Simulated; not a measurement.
Method: PBEsol, no spin polarisation; PAW, plane waves to 420 eV, 8×8×8 Γ-centred mesh, fermi-dirac occupations (width 0.1 eV), atoms fixed.

Computed maps in the lattice plane spanned by b (left to right, 4.08 Å, 12 points from zero) and c (bottom to top, 4.08 Å, 12 points from zero), 90° apart, at height 0.500 along a. The fields are smooth PAW ones with compensation charges, not the true ones near nuclei.

Valence density. Digits on a logarithmic scale: 0 up to 0.03 e/Å³, each further digit a factor of 1.6, 9 from 1.3 e/Å³ up:
```
011245654211
112357875321
223457875432
345555655554
557754445775
568864446886
557754445775
345555655554
223457875432
112357875321
011245654211
001235553210
```

ELF. Ten even steps from '0' (0.04) to '9' (1.00):
```
001368986310
011389998311
233369996333
468645754686
589951115998
699971017999
589951115998
468645754686
233369996333
011389998311
001368986310
000245654200
```

Problem. The cell is CaH₆. Which atoms lie within 0.2 Å of this plane, and where (fractions of b and c)?

Solution. H at (0.50, 0.21), H at (0.50, 0.79), H at (0.21, 0.50), H at (0.79, 0.50). The whole cell:
```
Ca H
1.0
     4.07939    0.00000    0.00000
     0.00000    4.07939    0.00000
     0.00000    0.00000    4.07939
Ca H
1 6
Direct
  0.00000 0.00000 0.00000
  0.50000 0.50000 0.20700
  0.50000 0.50000 0.79300
  0.20700 0.50000 0.50000
  0.79300 0.50000 0.50000
  0.50000 0.20700 0.50000
  0.50000 0.79300 0.50000
```

Origin: a known structure type with other elements, at an estimated volume, so it need not be a known compound.

The run behind this (7 atoms in its input) took 9.1 s on one thread (processor not recorded). The program was a development build.
